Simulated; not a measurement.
Data:

CdI2:
```
CdI2
1.0
    4.33039     0.00000     0.00000
   -2.16520     3.75023     0.00000
    0.00000     0.00000    15.61729
Cd I
2 4
Direct
  0.33333   0.66667   0.50000
  0.66667   0.33333   0.00000
  0.00000   0.00000   0.61003
  0.00000   0.00000   0.11003
  0.66667   0.33333   0.38998
  0.33333   0.66667   0.88998
```

This is the PBE-relaxed structure.

All from PBE in a plane-wave PAW code, unless another level is named. Predict the electron effective mass.

0.36, 0.69, 1.5 mₑ (principal values).

What about the weight of the valence-edge state by species (Voronoi cells)?

I 93 %, Cd 7 %.

And the conduction-band minimum?

at M (3 equivalent valleys).

Predict the valence-band maximum.

on the Γ–M line, 23 % of the way from Γ.

Space group P6_3mc. The workflow started from a Materials Project entry (that database holds measured and hypothetical structures alike); the Crystallography Open Database files this formula in space group No. 186, but the cells were not matched. Its standing as an ambient phase is unchecked. Symmetry was held in the PBE relaxation; its stability against distortions is not shown here. A crystal of weakly bound layers computed without a dispersion correction: the cell and the soft elastic constants depend strongly on that. Spin–orbit coupling is left out wherever it is not named.

Potentials: the later of the program's two PAW sets.

Edges and masses are those of Kohn–Sham bands, whose gap is no quasiparticle gap.
